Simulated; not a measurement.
Input:

Input:
```yaml
crystal:
  lattice:
    - [2.8505248797, 0.0, 0.0]
    - [-1.4252624398, 2.4686269599, 0.0]
    - [0.0, 0.0, 26.0]
  periodic: [true, true, false]
  atoms:
    - { symbol: Au, position: [0.0, 0.0, 0.5] }
kpoints:
  mp_grid: { grid: [30, 30, 1] }
basis: { xc_grid: 2 }
hamiltonian:
  xc: pbe
  pseudopotentials: { kind: paw }
scf:
  occupations: { method: gaussian, width: 0.1 }
relax:
  f_tol: 0.005
  max_steps: 150
output:
  eigenvalues: true
  stress: true
  write_potential: true
  volumetric_format: []
```

Output (shortened):

```
WARN output.stress: scf.convergence.dr2_threshold = 1e-7 eV (the SCF's general default) is looser than the 1e-10 eV advised for a printed stress (1e-10 eV for …
Pseudopotential: Au, paw, valence charge 19
Functional definition: PBE
Crystal: 1 atoms, lattice volume = 182.959 Å³
Basis set: ecut = 420 eV, 3603 PW (Γ), exchange–correlation on 40×40×360 points (8 copies of the dense FFT grid, shifted against one another)
Bands: 14, of which v1, the nominal top of the filled ones, is band 10 counted from 1 (9 counted from 0)
Symmetry: 24 space group operations
Space group: P6/mmm (ITA 191), of the structure as read, at distance tolerance 5.7e-5 Å
k-points: 91 of 900
SCF iter   1: F=—  HF=-13148.984164 eV  |F-HF|=—  |Δ(HF+E_count)|=         —  Δρ=7.40e-4  dr2=8.71e-4  ethr=1.77e-3  ⟨swp⟩=10.1  Hψ=10403  notcnv=0
preconditioner: auto → LDOS
SCF iter   2: F=—  HF=-13148.985426 eV  |F-HF|=—  |Δ(HF+E_count)|=   1.26e-3  Δρ=4.64e-4  dr2=4.04e-4  ethr=4.58e-6  ⟨swp⟩=4.6  Hψ=4476  notcnv=0  defer=41
SCF iter   3: F=—  HF=-13148.985341 eV  |F-HF|=—  |Δ(HF+E_count)|=   8.53e-5  Δρ=1.58e-4  dr2=4.45e-5  ethr=2.13e-6  ⟨swp⟩=3.8  Hψ=2878  notcnv=0  defer=41
SCF iter   4: F=—  HF=-13148.985346 eV  |F-HF|=—  |Δ(HF+E_count)|=   4.84e-6  Δρ=2.36e-5  dr2=8.03e-7  ethr=2.34e-7  ⟨swp⟩=3.5  Hψ=2638  notcnv=0  defer=41
iter 5 did not close the SCF: its close was put off for the readings that it lacked (scf_convergence_deferred on its scf_iter line)
SCF iter   5: F=-13148.985347 eV  HF=-13148.985347 eV  |F-HF|=6.95e-8  |Δ(HF+E_count)|=   1.23e-6  Δρ=4.12e-6  dr2=1.51e-8  ethr=4.23e-9  ⟨swp⟩=3.1  Hψ=2521  notcnv=0  defer=41
iter 6 did not close the SCF: its close was put off until two iterations running show no level that it waits for move by more than its bar …
SCF iter   6: F=-13148.985347 eV  HF=-13148.985347 eV  |F-HF|=3.97e-9  |Δ(HF+E_count)|=   6.62e-8  Δρ=7.86e-7  dr2=7.70e-10  ethr=7.94e-11  ⟨swp⟩=18.2  Hψ=13765  notcnv=0
iter 7 did not close the SCF: its close was put off until two iterations running show no level that it waits for move by more than its bar …
SCF iter   7: F=-13148.985347 eV  HF=-13148.985347 eV  |F-HF|=2.46e-10  |Δ(HF+E_count)|=   4.13e-9  Δρ=1.12e-7  dr2=7.81e-12  ethr=4.05e-12  ⟨swp⟩=10.4  Hψ=9301  notcnv=0
SCF iter   8: F=-13148.985347 eV  HF=-13148.985347 eV  |F-HF|=3.46e-11  |Δ(HF+E_count)|=  1.80e-10  Δρ=1.46e-8  dr2=1.24e-13  ethr=1.00e-12  ⟨swp⟩=8.3  Hψ=7513  notcnv=0
SCF 1 converged in 8 iterations: F = -13148.985347 eV  dr2 = 1.24e-13
relax step   1: F+E_penalty+E_count = -13148.98534714 eV  Δ(F+E_penalty+E_count) = +0.000e0 eV  max|allowed force component| = 0.000e0 eV/Å  Δτ_max = 0.0000 Å  (8 SCF iters, accepted)
SCF converged after 8 iterations
Free energy (F): -13148.985347 eV
Harris-Foulkes:  -13148.985347 eV  (|F-HF|=3.46e-11)
Internal energy: -13148.982883 eV  (E = F + TS)
E sigma→0 (E₀):  -13148.984115 eV
Entropy (-TS):   -0.002464 eV (-2.464 meV/atom)
Fermi energy:    -5.688906 eV
--- Per-component energies (eV) ---
  E_band       = -680.194033
  E_kinetic    = 603.297721
  E_local      = -29549.747717  (includes V_loc(G=0)·N_el)
  E_nonlocal   = 74.225278
  E_hartree    = 14413.674042
  E_xc         = -226.541522
  E_vxc        = -273.074996  (∫ρ·V_xc dr)
  E_paw        = -9706.935199  (= ΣΔE_a)
  E_vpaw       = -362.243857  (= ΣTr[D̂ρ^β])
  E_aug_tail   = 0.001453  (compensation charges beyond the density's cutoff)
  E_ewald      = 11243.043060
  E_smearing   = -0.002464  (= −TS)
  E_closure    =  0.000000  (closes the sum)
  Σ components = -13148.985347   (vs F -13148.985347, Δ=0.00e0)
  [band-id]    e_kinetic+e_local+e_nonlocal+2·e_hartree+e_vxc+e_vpaw+e_augmentation_tail = -680.194033   (vs E_band -680.194033, Δ=3.29e-7)
--- Forces (eV/Å), atoms counted from 1 ---
  atom   1  Au     0.00000000     0.00000000     0.00000000
  max |Σ_I F_I| component: 0.0 eV/Å
--- 2D stress c σ (N/m, compression-positive) ---
       -3.960323       0.000000       0.000000
        0.000000      -3.960323       0.000000
        0.000000       0.000000       0.000000
  P = ½ c Tr σ = -3.9603 N/m
--- Band table (eV; the first three rows and the last of 91) ---
  k-point 0: bands = ["-109.8481", "-61.3066", "-61.3066", "-61.0796", "-12.1556", "-8.9137", "-8.9137", "-8.2884", "-7.0447", "-7.0447", "-3.9029", "-0.2439 (-0.2523°)", "0.1370", "0.6506"]
  k-point 1: bands = ["-109.8480", "-61.3087", "-61.3071", "-61.0793", "-12.1166", "-8.9289", "-8.8903", "-8.2788", "-7.0928", "-7.0499", "-3.8394", "-0.2177 (-0.2260°)", "0.1657", "0.6774"]
  k-point 2: bands = ["-109.8477", "-61.3150", "-61.3087", "-61.0786", "-12.0010", "-8.9719", "-8.8207", "-8.2501", "-7.2257", "-7.0651", "-3.6596", "-0.1389 (-0.1470°)", "0.2518", "0.7579"]
  k-point 90: bands = ["-109.8371", "-61.4436", "-61.4436", "-61.0540", "-8.9091", "-8.9091", "-8.6328", "-8.6328", "-7.5019", "-1.0074", "1.4435", "1.4435", "4.0454", "6.5752"]
  ° read free of the cell's end (the report's vacuum.weakly_bound_levels)
--- Relaxed structure (1 steps of the walk, 1 accepted, 0 SCFs on fresh bases) ---
  F+E_penalty+E_count = -13148.98534714 eV   max|allowed force component| = 0.000e0 eV/Å
  cell:  # Å, volume = 182.9589 Å³
    - [2.8505248796770326, -2.8867642114541184e-11, 0.0]
    - [-1.4252624398135163, 2.4686269599343245, 0.0]
    - [0.0, 0.0, 26.0]
  atoms:
    - { symbol: Au, position: [0.0, 0.0, 0.49999999999999994] }
```

Cost: about 25 core-seconds (a rough figure) on shared cores.

This run is a variant of the relaxed cell: strain +4 % along x, +4 % along y, atoms relaxed.

The layer was typed in or built on a layer type; whether it exists free-standing was not checked. It is flat by the symmetry kept. The strained cell keeps its size and symmetry.

Potentials: the later of the program's two PAW sets.

The program is a plane-wave DFT code.
